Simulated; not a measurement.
Input:

SrVHO2:
```yaml
crystal:
  lattice:
    - [-2.77898, 2.77898, 3.66080]
    - [2.77898, -2.77898, 3.66080]
    - [2.77898, 2.77898, -3.66080]
  atoms:
    - { symbol: Sr, position: [0.75000, 0.25000, 0.50000] }
    - { symbol: V, position: [0.00000, 0.00000, 0.00000] }
    - { symbol: O, position: [0.25000, 0.25000, 0.50000] }
    - { symbol: O, position: [0.25000, 0.75000, 0.00000] }
    - { symbol: H, position: [0.25000, 0.25000, 0.00000] }
    - { symbol: Sr, position: [0.25000, 0.75000, 0.50000] }
    - { symbol: V, position: [0.50000, 0.50000, 0.00000] }
    - { symbol: O, position: [0.75000, 0.75000, 0.50000] }
    - { symbol: O, position: [0.75000, 0.25000, 0.00000] }
    - { symbol: H, position: [0.75000, 0.75000, 0.00000] }
```
The run is spin-polarised.

This is the r²SCAN-relaxed structure.

All from r²SCAN (plane waves, PAW), unless another level is named. Give the magnetic order.

antiferromagnetic.

What about the Bader charges?

Sr +1.58, V +1.75, O -1.37, H -0.61 e.

Space group P4/mmm. The start of the workflow was typed in or built on a structure type; neither database checked (COD, Materials Project) lists it. Its standing as an ambient phase is unchecked. The r²SCAN relaxation kept the symmetry of its start, as lowered by the spin order; whether a distortion lowers the energy is not shown. Spin order of the final state: antiferromagnetic, chosen from 4 collinear starts compared on coarse meshes (ties went to the first, and starts can fall back to one state), not a proven ground state. Other orbital occupations within this spin state were not tried. No Hubbard U is applied.

Potentials: the earlier of the program's two PAW sets. The files were generated under PBE; for other functionals the program regenerates the frozen cores, and for LDA and PBEsol the local potential too.
